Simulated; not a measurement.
Ta₂N:
```xyz
9
Lattice="5.2909 0.0000 0.0000 -2.6455 4.5821 0.0000 0.0000 0.0000 4.9305" Properties=species:S:1:pos:R:3 pbc="T T T"
Ta     1.7644     3.0561     3.7134
Ta     0.8810     1.5260     1.2171
Ta     1.7620     0.0000     3.7134
Ta     3.5289     0.0000     1.2171
Ta    -0.8810     1.5260     3.7134
Ta    -1.7644     3.0561     1.2171
N      2.6455     1.5274     2.4653
N      0.0000     3.0547     2.4653
N      0.0000     0.0000     0.0000
```

Relaxed with r²SCAN. Special points in fractions of this cell's reciprocal vectors: Γ (0.000, 0.000, 0.000); M (0.500, 0.000, 0.000); K (0.333, 0.333, 0.000); A (0.000, 0.000, 0.500); L (0.500, 0.000, 0.500); H (0.333, 0.333, 0.500); H2 (0.333, 0.333, -0.500).

**Question.** List the band energies nearest the Fermi level at these points for r²SCAN with spin–orbit coupling (plane waves, PAW).

**Answer.** In eV from the Fermi level; about four levels below and three above (degenerate sets whole), none deeper than 8.9 eV; points with the same levels are listed once.

| k | below | above |
|---|---|---|
| Γ | -0.31 -0.31 -0.26 -0.26 | 0.29 0.29 0.82 0.82 |
| M | -2.05 -2.05 -1.54 -1.54 | 0.40 0.40 0.63 0.63 |
| K | -1.95 -1.95 -1.74 -1.74 | 0.77 0.77 0.80 0.80 |
| A | -1.36 -1.36 -0.90 -0.90 | 0.71 0.71 0.72 0.72 |
| L | -0.81 -0.81 -0.14 -0.14 | 0.14 0.14 0.31 0.31 |
| H | -0.57 -0.57 -0.44 -0.44 | 0.78 0.78 1.01 1.01 |

Space group P-31m. The first step of the workflow began from a Materials Project structure, measured or hypothetical; the Crystallography Open Database copy checked does not list it. Its standing as an ambient phase is unchecked. The r²SCAN relaxation kept the symmetry of its start; whether a distortion lowers the energy is not shown. The run is not spin-polarised. With an odd number of electrons in the cell and no spin polarisation, the count alone makes it a metal.

Potentials: the later of the program's two PAW sets.
